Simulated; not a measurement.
## RaPd3 in the AuCu3-type structure

Computed with an electronic-structure code (plane waves, PAW, 600 eV cutoff): PBEsol, scalar-relativistic, no spin polarisation, Γ-centred 8×8×8 mesh, 0.05 eV Gaussian smearing; PAW files: the program's generated set soft_2.

```
Ra Pd
1.0
     4.57498    0.00000    0.00000
     0.00000    4.57498    0.00000
     0.00000    0.00000    4.57498
Ra Pd
1 3
Direct
  0.00000 0.00000 0.00000
  0.00000 0.50000 0.50000
  0.50000 0.50000 0.00000
  0.50000 0.00000 0.50000
```

The cell came from substitution into a structure type; no database entry of this phase was matched, which doesn't show that none exists.

At this volume the pressure is -10.1 GPa, so the search was stopped short, and this level's equilibrium lies at a smaller volume.

The cell has space group Pm-3m (read at 0.01 Å). In it the stress is -10.13, -10.13, -10.13, 0.00, 0.00, 0.00 GPa and the largest force component 0.000 eV/Å. Each change below starts from this cell, without further relaxation. Stress is in GPa, positive in compression, in the order xx, yy, zz, yz, xz, xy; energies are counted from the cell above and are free energies with the smearing's entropy, which match forces and stress in a metal.

What happens when atom 3 (Pd) is moved by 0.05 Å along z?

The energy changes by -1.4 meV per cell, and the force on it along the shift is 0.057 eV/Å (−F/u = -1.13 eV/Å²). Stress: -10.12, -10.12, -10.11, 0.00, 0.00, 0.00.
| atom | Fx (eV/Å) | Fy | Fz |
| --- | --- | --- | --- |
| Ra1 | 0.000 | 0.000 | -0.012 |
| Pd2 | 0.000 | 0.000 | -0.023 |
| Pd3 | 0.000 | 0.000 | 0.057 |
| Pd4 | 0.000 | 0.000 | -0.023 |

What stress follows from an engineering strain of -2 % in zz, atoms carried along?

-9.69, -9.69, -9.27, 0.00, 0.00, 0.00 GPa; the energy changes by -116.0 meV per cell.
The change of the stress over the strain gives a clamped-atom stiffness of about 43 GPa for this component, a secant value that lies under the elastic constant in tension and over it in compression, by several per cent for each per cent of strain.

No spin–orbit coupling, a notable omission for heavy elements.

Timing: 3 timed runs behind this (PBEsol single point; inputs of 4 atoms) needed 7.8 to 13 s of wall time each, on 4 threads (processor not recorded). The program was a development build.
